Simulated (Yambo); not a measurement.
```
CELL_PARAMETERS angstrom
      3.13092     0.00000     0.00000
     -1.56546     2.71145     0.00000
      0.00000     0.00000     5.07274
ATOMIC_POSITIONS crystal
  N  0.66667 0.33333 0.11253
  N  0.00000 0.00000 0.62715
  Al 0.00000 0.00000 0.99951
  Ga 0.66667 0.33333 0.49720
```

Response from Yambo on PBE (stringent potentials; Quantum ESPRESSO, PseudoDojo norm-conserving, 114 Ry, scalar-relativistic) bands: 15×15×8 mesh, 41 bands, 4 Ry local-field block, 0.2 eV broadening.

Problem. Give the static electronic dielectric constant without and with local fields along each axis.

Solution. 
| field along | ε(0), independent particles | ε(0), RPA with local fields | refractive index √ε |
|---|---|---|---|
| x | 5.08 | 4.80 | 2.19 |
| z | 5.28 | 5.00 | 2.24 |
Electronic (clamped-ion) response only. PBE gaps are usually too small, which raises these values. Convergence of the RPA response with its 15×15×8 mesh was not tested. x, y and z are Cartesian axes of the cell as given.

Spin-orbit coupling is not included.

Geometry strained from the cell relaxed with PBEsol, atoms relaxed again.

The structure is a Materials Project entry; no match was found in the copy of COD used, and its stability was not checked.
